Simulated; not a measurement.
Zr:
```
CELL_PARAMETERS angstrom
      0.00000     3.06945     3.06945
      3.06945     0.00000     3.06945
      3.06945     3.06945     0.00000
ATOMIC_POSITIONS crystal
  Zr 0.00000 0.00000 0.00000
  Zr 0.25000 0.25000 0.25000
```

Relaxed with PBEsol. Special points in fractions of this cell's reciprocal vectors: Γ (0.000, 0.000, 0.000); X (0.500, 0.000, 0.500); U (0.625, 0.250, 0.625); K (0.375, 0.375, 0.750); L (0.500, 0.500, 0.500); W (0.500, 0.250, 0.750).

**Question.** List the band energies nearest the Fermi level at these points for PBEsol (plane waves, PAW).

**Answer.** In eV from the Fermi level; about four levels below and three above (degenerate sets whole), none deeper than 8.9 eV; points with the same levels are listed once.

```json
[
 {"k": "Γ", "below": "-4.18 -0.97 -0.97", "above": "0.01 0.01 0.01"},
 {"k": "X", "below": "-1.99 -1.99 -0.12 -0.12", "above": "0.53 0.53 1.76 1.76"},
 {"k": "U", "below": "-2.16 -1.66 -0.63 -0.07", "above": "0.53 1.33 1.48"},
 {"k": "L", "below": "-0.84 -0.84 -0.19 -0.19", "above": "0.89 3.42 3.42"},
 {"k": "W", "below": "-2.03 -2.03", "above": "0.02 0.02 0.93 0.93"}
]
```

Space group Fd-3m (diamond). The start of the workflow was typed in or built on a structure type; neither database checked (COD, Materials Project) lists it. It is not the phase usual at ambient conditions (space group No. 194). The cell was relaxed with PBEsol under the symmetry of its start; whether a distortion lowers the energy is not shown. The run is not spin-polarised. The volume moved by -22 % from the start of the relaxation. Scalar-relativistic: spin–orbit coupling is off unless named, which matters more the heavier the elements.

Potentials: the earlier of the program's two PAW sets. The files were generated under PBE; for other functionals the program regenerates the frozen cores, and for LDA and PBEsol the local potential too.
